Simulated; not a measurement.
SrZrO3 in space group Imma (No. 74; Sr on 4e, Zr on 4a, O on 4e, O on 8g) at seven volumes, the unnamed program at the PBEsol level (PAW), shape and atoms relaxed at each. One row is withheld.

| V (Å³/atom) | P (GPa) | gap on the k-mesh (eV) |
|---|---|---|
| 12.471 | 18.05 | 3.76 |
| 12.882 | ? | ? |
| 13.293 | 5.13 | 3.67 |
| 13.704 | 0.00 | 3.59 |
| 14.116 | -4.41 | 3.52 |
| 14.527 | -8.15 | 3.44 |
| 14.938 | -11.35 | 3.36 |

Task: Fit the shown pressures and predict the withheld one.

Result: Third-order Birch–Murnaghan: P = (3/2)B₀(x^(7/2) − x^(5/2))[1 + (3/4)(B′ − 4)(x − 1)] with x = (V₀/V)^(2/3). Least squares on the six rows gives V₀ = 13.704 Å³/atom, B₀ = 157.5 GPa, B′ = 4.14. At V = 12.882, x = 1.0421 and P = 11.07 GPa. The run itself gave 11.10 GPa.

Task: Do the same for the gap.

Result: A parabola in y = ln(V/V₀) gives E_g = 3.60 + (-2.3)y + (-6)y² eV; at y = -0.0619 that is 3.72 eV. The run gave 3.74 eV.

The first step of the workflow began from a Materials Project structure, measured or hypothetical; the Crystallography Open Database copy checked does not list it. COD files the formula under space group No. 62, 63, 221. Its standing as an ambient phase is unchecked. The PBEsol relaxation kept the symmetry of its start; its stability against distortions is not shown here. The run is not spin-polarised. Scalar-relativistic: spin–orbit coupling is off unless named, which matters more the heavier the elements.

Potentials: the later of the program's two PAW sets.
